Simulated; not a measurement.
One atom moved along a line in Sn₃Bi

These are results of DFT PBEsol, scalar-relativistic, plane waves, PAW, not measurements. Cutoff 420 eV, Γ-centred 10×10×10 k-points, Gaussian smearing of 0.15 eV. Spin–orbit coupling is left out, which can shift energies with elements as heavy as these. No spin polarisation. Energies are free energies at this smearing, counted from the undisturbed cell; pressure is positive in compression.

The undisturbed cell (relaxed at this level; it needn't be the usual structure):

```yaml
crystal:
  lattice:
    - [4.79475, 0.00000, 0.00000]
    - [0.00000, 4.79475, 0.00000]
    - [0.00000, 0.00000, 4.79475]
  atoms:
    - { symbol: Sn, position: [0.00000, 0.50000, 0.50000] }
    - { symbol: Sn, position: [0.50000, 0.00000, 0.50000] }
    - { symbol: Sn, position: [0.50000, 0.50000, 0.00000] }
    - { symbol: Bi, position: [0.00000, 0.00000, 0.00000] }
```

Atom 1 (Sn) is moved by x along the Cartesian unit vector (-0.707, -0.707, 0.000); the cell and all other atoms stay fixed. The cell is metallic on the mesh throughout.

| x (Å) | ΔE (meV/cell) | force along x on the moved atoms (eV/Å) | pressure (GPa) |
| --- | --- | --- | --- |
| -0.3000 | 48.9 | 0.39 | 0.7 |
| -0.1000 | 4.4 | 0.09 | 0.1 |
| 0.0000 | 0.0 | 0.00 | 0.0 |
| 0.2000 | 19.2 | -0.21 | 0.3 |

Cost: 4 runs of about 6.3 core-minutes in all, on Arm Neoverse V1 (shared hosts).